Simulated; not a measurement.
Problem. Sc$_{3}$InN (anti-perovskite, space group No. 221) is relaxed with DFT-PBEsol with PAW potentials. What lattice parameters of the conventional cell result?

Solution. a = 4.416 Å.

Problem. Is it a metal or does it have a gap at this level?

Solution. No gap at this level.

Space group Pm-3m (anti-perovskite). The workflow started from an entry of the Crystallography Open Database (COD). Its standing as an ambient phase is unchecked. The PBEsol relaxation kept the symmetry of its start; its stability against distortions is not shown here. The run is not spin-polarised. With an odd number of electrons in the cell and no spin polarisation, the count alone makes it a metal. Scalar-relativistic: spin–orbit coupling is off unless named, which matters more the heavier the elements.

Potentials: the later of the program's two PAW sets.
